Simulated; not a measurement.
Total density of states per atom from the unnamed program at the r²SCAN level (PAW), in 0.25 eV bins, energy from the valence-band maximum:

(E (eV), states/eV/atom): (-7.85, 0.00); (-7.60, 0.00); (-7.35, 0.00); (-7.10, 0.00); (-6.85, 0.00); (-6.60, 0.00); (-6.35, 0.00); (-6.10, 0.00); (-5.85, 0.00); (-5.60, 0.05); (-5.35, 0.34); (-5.10, 1.25); (-4.85, 0.67); (-4.60, 0.36); (-4.35, 0.26); (-4.10, 0.20); (-3.85, 0.17); (-3.60, 0.16); (-3.35, 0.52); (-3.10, 0.55); (-2.85, 0.52); (-2.60, 0.56); (-2.35, 0.68); (-2.10, 0.86); (-1.85, 0.85); (-1.60, 0.83); (-1.35, 0.81); (-1.10, 0.81); (-0.85, 0.74); (-0.60, 0.44); (-0.35, 0.29); (-0.10, 0.10); (0.15, 0.00); (0.40, 0.00); (0.65, 0.00); (0.90, 0.00); (1.15, 0.00); (1.40, 0.00); (1.65, 0.00); (1.90, 0.00); (2.15, 0.04); (2.40, 0.09); (2.65, 0.15); (2.90, 0.20); (3.15, 0.30); (3.40, 0.39); (3.65, 0.59); (3.90, 0.91); (4.15, 0.96); (4.40, 0.76); (4.65, 0.27); (4.90, 0.32); (5.15, 1.02); (5.40, 1.23); (5.65, 0.67); (5.90, 0.64); (6.15, 0.75); (6.40, 0.68); (6.65, 0.57)

Q: Which compound is it?
A. TiN, rock salt
B. CoPt, L1₀ or tetragonal B2
C. BeO, wurtzite
D. AlP, zinc blende

A: D, AlP, zinc blende. Top 1 eV of the valence band: P 3p 81 %, Al 3p 16 %. Bottom 1 eV of the conduction band: Al 3p 53 %, P 3s 18 %, P 3p 8 %, Al 3s 7 %, outside the projected shells 15 %. Projections are on Löwdin-orthogonalised atomic valence shells; empty p or d shells of many metals are not among them.

Space group F-43m (zinc blende). The cell was relaxed with r²SCAN under the symmetry of its start; phonons on a q-mesh show no instability.

Potentials: the earlier of the program's two PAW sets.
